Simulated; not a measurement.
Starting cell, AlOs (CsCl type):

```xyz
4
Lattice="5.9459 0.0000 0.0000 2.9730 2.9730 0.0000 0.0000 0.0000 2.9730" Properties=species:S:1:pos:R:3 pbc="T T T"
Al     0.0000     0.0000     0.0000
Al     2.9730     0.0000     0.0000
Os     1.4865     1.4865     1.4865
Os     4.4594     1.4865     1.4865
```

The atoms are displaced by Q × the pattern below (from a DFPT mode at M = (0.5, 0.5, 0.0), largest move 1; Q in Å), at fixed cell. It is one choice among 2 degenerate patterns. (q is in reciprocal vectors of the primitive cell; the cell shown is doubled to hold the pattern.)

| atom | x | y | z |
|---|---|---|---|
| Al1 | 0.000 | 1.000 | 0.000 |
| Al2 | 0.000 | -1.000 | 0.000 |
| Os3 | -0.154 | 0.000 | 0.000 |
| Os4 | 0.154 | 0.000 | 0.000 |

Calculation: LDA (plane waves to 420 eV, PAW, scalar-relativistic). k mesh 16×16×16 (Γ-centred), Fermi-Dirac smearing 0.05 eV. Energies are smeared free energies. With partly filled bands, energies and forces of such displacements shift with the k mesh and the smearing. AlOs is run without spin polarisation. AlOs was relaxed with its symmetry unable to fall. Spin-orbit coupling is left out, though Os is heavy. This structure of AlOs comes from the Materials Project and wasn't matched to a measured cell, so whether it has been observed is unchecked. The zero of ΔE is the undisplaced structure. The last digit holds for this mesh only.

| Q (Å) | ΔE (meV/cell) |
|---|---|
| -0.180 | 523.1 |
| -0.150 | 359.0 |
| -0.120 | 227.6 |
| -0.090 | 127.1 |
| -0.060 | withheld |
| -0.030 | 14.0 |
| 0.000 | 0.0 |
| 0.030 | 14.0 |
| 0.060 | withheld |
| 0.090 | 127.1 |
| 0.120 | 227.6 |
| 0.150 | 359.0 |
| 0.180 | 523.1 |

Fit an even polynomial form (powers 2, 4) to the given rows and predict ΔE at Q = -0.060.

Least squares on the 11 given rows: ΔE = (15530)·Q² + (18860)·Q⁴, in meV/cell with Q in Å; root-mean-square residual 0.07 meV/cell. At -0.060 the fit gives 56.2 meV/cell; the calculation gives 56.2 meV/cell, the same to the digits shown. The quadratic term alone would give 55.9 meV/cell.

(A displaced cell: forces are minus the slopes of the energy, force constants its curvatures, and phonons follow from these.)
